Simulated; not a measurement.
The relaxed structure here is a generated cell of Au: the first start was made by a random draw of sites in a space group, and the end was not matched to a known phase here, so it may be hypothetical. Known forms of Au include space group No. 225.

A relaxed structure of Au. Space group P4₃2₁2 (No. 96). Method: PBE (plane waves to 420 eV, PAW, scalar-relativistic).

```xyz
4
Lattice="5.2515 0.0000 0.0000 0.0000 5.2515 0.0000 0.0000 0.0000 2.7863" Properties=species:S:1:pos:R:3 pbc="T T T"
Au     4.3382     4.3382     0.0000
Au     0.9133     0.9133     1.3932
Au     3.5391     1.7124     2.0897
Au     1.7124     3.5391     0.6966
```

```yaml
volume_per_atom: 19.21 Å³
band_gap: no gap (metallic)
Density of states at the Fermi level: about 0.31 states/eV/atom (0.05 eV Fermi–Dirac broadening, 9×9×17 k-mesh)
shortest_distances: Au–Au 2.79 Å
k-mesh: 9×9×17
```

No spin polarisation in the result.

The run could not lose the symmetry of its start: the end is stationary, and may be a saddle point rather than a minimum.
